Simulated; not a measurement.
A starting guess for TiO₂:

```
CELL_PARAMETERS angstrom
      5.13800     0.00000     0.00000
      0.00000     9.17400     0.00000
      0.00000     0.00000     5.44900
ATOMIC_POSITIONS crystal
  Ti 0.13720 0.12890 0.90280
  Ti 0.63720 0.37110 0.09720
  Ti 0.86280 0.62890 0.59720
  Ti 0.36280 0.87110 0.40280
  Ti 0.86280 0.87110 0.09720
  Ti 0.36280 0.62890 0.90280
  Ti 0.13720 0.37110 0.40280
  Ti 0.63720 0.12890 0.59720
  O  0.81650 0.00950 0.85090
  O  0.31650 0.49050 0.14910
  O  0.18350 0.50950 0.64910
  O  0.68350 0.99050 0.35090
  O  0.18350 0.99050 0.14910
  O  0.68350 0.50950 0.85090
  O  0.81650 0.49050 0.35090
  O  0.31650 0.00950 0.64910
  O  0.46340 0.23140 0.88900
  O  0.96340 0.26860 0.11100
  O  0.53660 0.73140 0.61100
  O  0.03660 0.76860 0.38900
  O  0.53660 0.76860 0.11100
  O  0.03660 0.73140 0.88900
  O  0.46340 0.26860 0.38900
  O  0.96340 0.23140 0.61100
```

Task: What pressure and largest force component does plane-wave PAW LDA find here?

Result: -7.7 GPa and 0.15 eV/Å.

Task: Cell and atoms are relaxed under the start's symmetry. What changes?

Result: The volume shrinks by 3.2 % and the energy changes by -9 meV/atom; space group Pbca. Structure at the end of this relaxation, on a 5×3×5 k-mesh:
```
CELL_PARAMETERS angstrom
      5.07631     0.00000     0.00000
      0.00000     9.08897     0.00000
      0.00000     0.00000     5.38887
ATOMIC_POSITIONS crystal
  Ti 0.13848 0.12890 0.90330
  Ti 0.63848 0.37110 0.09670
  Ti 0.86152 0.62890 0.59670
  Ti 0.36152 0.87110 0.40330
  Ti 0.86152 0.87110 0.09670
  Ti 0.36152 0.62890 0.90330
  Ti 0.13848 0.37110 0.40330
  Ti 0.63848 0.12890 0.59670
  O  0.81499 0.01038 0.85163
  O  0.31499 0.48962 0.14837
  O  0.18501 0.51038 0.64837
  O  0.68501 0.98962 0.35163
  O  0.18501 0.98962 0.14837
  O  0.68501 0.51038 0.85163
  O  0.81499 0.48962 0.35163
  O  0.31499 0.01038 0.64837
  O  0.46521 0.23013 0.89065
  O  0.96521 0.26987 0.10935
  O  0.53479 0.73013 0.60935
  O  0.03479 0.76987 0.39065
  O  0.53479 0.76987 0.10935
  O  0.03479 0.73013 0.89065
  O  0.46521 0.26987 0.39065
  O  0.96521 0.23013 0.60935
```

The LDA relaxation kept the symmetry of its start. No spin polarisation was allowed.

Potentials: the later of the program's two PAW sets.
